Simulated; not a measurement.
The relaxed structure here is a generated cell of Au: the first start was made by placing the elements on the sites of a structure type, and the end was not matched to a known phase here, so it may be hypothetical. Known forms of Au include space group No. 225.

One stationary structure of Au. Method: PBE (plane waves to 420 eV, PAW, scalar-relativistic).

```cif
data_Au2
_chemical_formula_sum 'Au2'
_space_group_name_H-M_alt 'P 1'
_space_group_IT_number 1
_cell_length_a 5.55991
_cell_length_b 5.55991
_cell_length_c 5.55991
_cell_angle_alpha 29.760
_cell_angle_beta 29.760
_cell_angle_gamma 29.760
loop_
_space_group_symop_operation_xyz
  'x, y, z'
loop_
_atom_site_label
_atom_site_type_symbol
_atom_site_fract_x
_atom_site_fract_y
_atom_site_fract_z
_atom_site_occupancy
Au1 Au 0.08764 0.08764 0.08764 1
Au2 Au 0.91236 0.91236 0.91236 1
```

Q: Find the space group and the Wyckoff positions (tolerance 0.01 Å).

A: Space group R-3m, hexagonal axes (No. 166); a = b = 2.856 Å, c = 15.930 Å, α = β = 90.00°, γ = 120.00°

```csv
atom,site,symmetry,x,y,z
Au,6c,3m,0.0000,0.0000,0.0876
```

Q: Give the shortest distances between elements (the closest pairs, up to four, under 3.6 Å).

A: Au–Au 2.79 Å.

```json
{
 "volume_per_atom": "18.75 Å³",
 "band_gap": "no gap (metallic)",
 "Density of states at the Fermi level": "about 0.32 states/eV/atom (0.05 eV Fermi–Dirac broadening, 19×19×19 k-mesh)"
}
```

No spin polarisation in the result.

The run could not lose the symmetry of its start: the end is stationary, and may be a saddle point rather than a minimum.
